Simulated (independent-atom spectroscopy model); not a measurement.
Line intensities are computed for a thin foil, without absorption or detector efficiency. Only a fixed set of main lines is modelled (Kα, Kβ; from Sc Lℓ, Lη, Lα, Lβ1-4,6,15, Lγ1-3; from Gd Mα and Mβ, which are rough), and Siegbahn partners within 80 eV are merged at their weighted mean. Lines under 0.5 % are left out. Conditions: 60 keV beam, spectrum up to 40 keV.

Q: Which composition gives this spectrum?

| energy (keV) | relative intensity |
| --- | --- |
| 0.615 | 8.8 |
| 0.628 | 2.3 |
| 0.705 | 82.4 |
| 0.718 | 23.5 |
| 0.792 | 4.7 |
| 3.188 | 3.8 |
| 3.437 | 1.2 |
| 3.604 | 100.0 |
| 3.844 | 43.3 |
| 3.915 | 16.5 |
| 3.980 | 0.78 |
| 4.101 | 12.6 |
| 4.349 | 5.6 |
| 4.600 | 3.3 |
| 6.400 | 86.8 |
| 7.058 | 11.7 |
| 26.111 | 3.6 |
| 26.359 | 6.7 |
| 29.710 | 1.9 |

In this model the signal per atom, relative to the largest, is 0.868 for the peak at 6.400, 1.00 for the peak at 3.604.

A. Fe₂Sb
B. FeSb₂
C. FeSb₃
D. FeSb

A: D. Assignments: 0.615 Fe Lℓ, 0.628 Fe Lη, 0.705 Fe Lα1,2, 0.718 Fe Lβ1, 0.792 Fe Lβ3,4, 3.188 Sb Lℓ, 3.437 Sb Lη, 3.604 Sb Lα1,2, 3.844 Sb Lβ1, 3.915 Sb Lβ3,4, 3.980 Sb Lβ6, 4.101 Sb Lβ2,15, 4.349 Sb Lγ1, 4.600 Sb Lγ2,3, 6.400 Fe Kα1,2, 7.058 Fe Kβ1,3, 26.111 Sb Kα2, 26.359 Sb Kα1, 29.710 Sb Kβ1,3. Intensity over signal per atom gives Fe 86.8/0.868 ≈ 100, Sb 100.0/1.00 ≈ 100, in the ratio 1 : 1.
